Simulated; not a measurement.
**Question.** Bulk modulus by a P(V) fit from PBE minus that from PBEsol (% of the latter), each on its own relaxed cell (plane waves, PAW; no spin–orbit coupling, no Hubbard U), over 25 phases of the class «transition-metal oxides»: what sign and size do you expect?

**Answer.** Mean -13 %, median -8 %, mean absolute 13 %; eight in ten lie between -28 and -7 %, and 0 % are above zero.

Some cases that may be named, with their rank among the 25 from the lowest: BaTiO3, P4mm (Ba on 1a, Ti on 1b, O on 1b, O on 2c) -35 % (rank 2); Ag2O, Pn-3m (Ag on 4c, O on 2a) -20 % (rank 4); SrTiO3, cubic perovskite -8 % (rank 13); HfO2, fluorite -7 % (rank 21).

The phases are those computed here (of each formula those with measured values and the lowest at some level), not a balanced benchmark, and neither functional is the truth. Pairs that end in unlike spin orders or unlike minima (c/a over 6 % apart, 30 % for weakly bound crystals), magnets with 4f shells, solids of gases and phases set aside for tests are left out.

2 of the phases carry moments, in the orders computed and without U. 1 relaxed far from the usual cell at some level.

Not the usual ambient phase: HfO2, fluorite. Unstable at this level: BaTiO3, P4mm (Ba on 1a, Ti on 1b, O on 1b, O on 2c) with PBE; Ag2O, Pn-3m (Ag on 4c, O on 2a) with PBEsol; SrTiO3, cubic perovskite with PBE; HfO2, fluorite with PBE. All cells were relaxed under the symmetry of their starts (and spin orders); stability against distortions was not tested throughout. Named crystals with no word on spin ran without spin polarisation. Scalar-relativistic: spin–orbit coupling is off unless named, which matters more the heavier the elements.

Potentials: the later of the program's two PAW sets.

The program is a plane-wave DFT code.
